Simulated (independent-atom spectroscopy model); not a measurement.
**Electron backscattering and penetration of K₂AlH₂OF₅**

Material: K₂AlH₂OF₅, density 2.493 g/cm³ (from a DFT-relaxed cell). Monte Carlo simulation with 6000 electron tracks, free-atom Dirac elastic cross sections and the Joy-Luo stopping power; no straggling, secondaries or channelling.

Beam tilt 30° from the normal.

```
beam (keV)  backscatter coefficient  mean exit energy / beam energy  depth holding 99 % of tracks (nm)  median deposition depth (nm)  radius holding 90 % of exits (nm)
        10                     0.20                            0.64                               1000                           360                                670
        20                     0.19                            0.62                               3400                          1200                               2300
        25                     0.19                            0.61                               5000                          1800                               3400
```

Run: 1.6 s of CPU time on 1 thread of Intel(R) Xeon(R) Processor @ 2.60GHz (shared host), peak memory 0.87 GiB.
